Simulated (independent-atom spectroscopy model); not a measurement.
Model calculation of the angle-resolved photoelectron peak ratio of a uniform film on a substrate, with effective attenuation lengths from TPP-2M inelastic mean free paths (nominal band gaps) corrected for elastic scattering by the single-scattering albedo, Dirac-Hartree-Slater cross sections, magic-angle geometry in the dipole approximation. Angles are from the surface normal. Film Sc (2.69 g/cm³) on Si (2.33 g/cm³), photon energy 5414.7 eV, peaks Sc 1s (film) and Si 1s (substrate).

Attenuation lengths: 2.15 nm for the film peak in the film, 6.99 nm for the substrate peak in the film and 6.42 nm in the substrate.

**Question.** The model is R = R∞·[1 − exp(−d/(L_f cos θ))]/exp(−d/(L_s cos θ)), with L_f and L_s the lengths of the film and substrate peaks in the film, and R∞ = 0.9830 the ratio of the two bulk signals. How thick is the film?

```tsv
emission angle (°)	film/substrate ratio
0	0.190
10	0.193
20	0.202
30	0.218
40	0.245
45	0.265
50	0.290
55	0.323
```

**Answer.** d = 0.43 nm. At normal emission 1 − exp(−d/L_f) = 0.182 and exp(−d/L_s) = 0.940, which gives R ≈ 0.190.
